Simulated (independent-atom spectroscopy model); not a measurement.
**Ion backscattering of Pr₅AgS₈**

Material: Pr₅AgS₈, density 5.497 g/cm³ (from a DFT-relaxed cell). Simulated ion backscattering from a thin film (Rutherford cross sections with L'Ecuyer screening, mean atomic weights, no energy loss or resonances); ideal resolution, and atoms about as light as the ion give no peak.

Conditions: 2.3 MeV ⁴He ions, scattering angle 170°.

| energy (keV) | assignment | relative intensity | kinematic factor | cross section (b/sr) |
| --- | --- | --- | --- | --- |
| 1398 | S | 11.5 | 0.6076 | 0.246 |
| 1985 | Ag | 12.7 | 0.8630 | 2.18 |
| 2055 | Pr | 100.0 | 0.8933 | 3.42 |

Question: How do the shares of the listed intensity compare with the atomic fractions?

Answer: Pr: 80.5 % of the intensity, 35.7 % of the atoms; Ag: 10.2 % of the intensity, 7.1 % of the atoms; S: 9.3 % of the intensity, 57.1 % of the atoms. The Rutherford cross section grows roughly as Z².
